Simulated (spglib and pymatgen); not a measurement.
# RbCdF₃ in Pm-3m

Space group Pm-3m (No. 221); a = b = c = 4.425 Å, α = β = γ = 90.00°

| atom | site | symmetry | x | y | z |
|---|---|---|---|---|---|
| Rb | 1a | m-3m | 0.0000 | 0.0000 | 0.0000 |
| Cd | 1b | m-3m | 0.5000 | 0.5000 | 0.5000 |
| F | 3c | 4/mm.m | 0.0000 | 0.5000 | 0.5000 |

Question: Do the factor-group analysis of the Γ-point phonons.

Answer: Point group m-3m, 5 atoms in the primitive cell, 15 modes. Γ = 4T1u + T2u. Acoustic: T1u. IR active: 3T1u. Raman active: none. Silent: T2u. (Labels as in phonopy's character tables, standard setting.)

Structure: Materials Project mp-6951, relaxed with DFT. By spglib and pymatgen, symprec 0.01 Å.
